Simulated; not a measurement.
With PBE (plane waves, PAW), LiSn in the monoclinic phase (P2/m; Li on 2n, Li on 1e, Sn on 2m, Sn on 1a) relaxes to a = 5.163 Å, b = 3.228 Å, c = 7.805 Å, β = 105.7°. Li on 2n has 12 nearest neighbours from 2.98 Å (anticuboctahedral); Li on 1e has 12 nearest neighbours from 3.04 Å (cuboctahedral); Sn on 2m has 12 nearest neighbours from 2.98 Å (anticuboctahedral); Sn on 1a has 12 nearest neighbours from 3.02 Å (cuboctahedral). Its formation energy from the elements is -0.33 eV/atom, with no fitted shifts.

Electronic character: metallic (no gap). Gap from PBE with spin–orbit coupling: none (metallic).

An equation-of-state fit gives a bulk modulus of 339 kbar. Bader charges are Li +0.84 to +0.85, Sn -0.91 to -0.81 e.

The first step of the workflow began from a Materials Project structure, measured or hypothetical; the Crystallography Open Database files this formula in space group No. 10, but the cells were not matched. Whether it is the stable phase at ambient conditions was not checked. The PBE relaxation kept the symmetry of its start; its stability against distortions is not shown here. Axis ratios of metals converge slowly with the k-mesh, so a and c are less sure than the volume. The references are the lowest solids computed at this level, not always the standard phases. Spin–orbit coupling is left out wherever it is not named.

Potentials: the later of the program's two PAW sets.
